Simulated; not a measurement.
LiIn: reading a single point

```
Li In
1.0
     4.48079    0.00000    0.00000
     0.00000    4.48079    0.00000
     0.00000    0.00000    4.29687
Li In
2 2
Direct
  0.00000 0.50000 0.50000
  0.50000 0.00000 0.50000
  0.00000 0.00000 0.00000
  0.50000 0.50000 0.00000
```

Level: r2SCAN, no spin polarisation; 500 eV; 8×8×8 Γ-centred mesh; fermi-dirac occupations (width 0.1 eV); the program, fixed geometry.

Question: Metal or insulator?

Answer: It is a metal, with about 1.5 states/eV a cell as the mean within 0.25 eV of the Fermi level, mostly In p (82 %).

Question: What is the formation energy?

Answer: -0.31 eV an atom against the elements' usual phases (free molecules for gases, crystals otherwise, with no correction for O₂ or N₂), so it is bound against them; other compounds may still compete. Relaxing would lower it.

Question: Which element gives electrons and which takes them?

Answer: Bader charges in e: Li +0.86, In -0.86. In the mean Li gives up most and In takes most.

Question: What do density and ELF say about some of the short contacts?

Answer: Li–In at 3.10 Å: least valence density 0.06 e/Å³ and ELF 0.03 there. Li–Li at 3.17 Å: least valence density 0.05 e/Å³ and ELF 0.05 there. In–In at 3.17 Å: least valence density 0.18 e/Å³ and ELF 0.40 there. Both are smooth PAW fields, read partly inside the augmentation spheres.

Origin: a known structure type with other elements, at an estimated volume, so it need not be a known compound.

The run behind this (4 atoms in its input) took 81 s on one thread (processor not recorded). The program was a development build.
